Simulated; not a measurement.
A starting guess for Zr2C:

```yaml
crystal:
  lattice:
    - [4.54808, 0.00000, 0.00000]
    - [0.00000, 4.54808, 0.00000]
    - [0.00000, 0.00000, 6.93967]
  atoms:
    - { symbol: Zr, position: [0.00000, 0.00000, 0.00000] }
    - { symbol: Zr, position: [0.50000, 0.50000, 0.00000] }
    - { symbol: Zr, position: [0.50000, 0.00000, 0.27000] }
    - { symbol: Zr, position: [0.00000, 0.50000, 0.73000] }
    - { symbol: C, position: [0.50000, 0.00000, 0.70000] }
    - { symbol: C, position: [0.00000, 0.50000, 0.30000] }
```

Q: What pressure and largest force component does DFT-r²SCAN with PAW potentials find here?

A: -14.1 GPa and 5.29 eV/Å.

Q: Cell and atoms are relaxed under the start's symmetry. What changes?

A: The volume shrinks by 35.8 % and the energy changes by -1824 meV/atom; space group P4/nmm. Structure at the end of this first relaxation, on a coarse k-mesh:
```yaml
crystal:
  lattice:
    - [3.62999, 0.00000, 0.00000]
    - [0.00000, 3.62999, 0.00000]
    - [0.00000, 0.00000, 6.99819]
  atoms:
    - { symbol: Zr, position: [0.00000, 0.00000, 0.00000] }
    - { symbol: Zr, position: [0.50000, 0.50000, 0.00000] }
    - { symbol: Zr, position: [0.50000, 0.00000, 0.36993] }
    - { symbol: Zr, position: [0.00000, 0.50000, 0.63007] }
    - { symbol: C, position: [0.50000, 0.00000, 0.72798] }
    - { symbol: C, position: [0.00000, 0.50000, 0.27202] }
```

A made-up cell: these elements were put on the sites of a structure type; neither database checked (COD, Materials Project) lists it. Its standing as an ambient phase is unchecked. Symmetry was held in the r²SCAN relaxation; whether a distortion lowers the energy is not shown. No spin polarisation was allowed.

Potentials: the later of the program's two PAW sets.
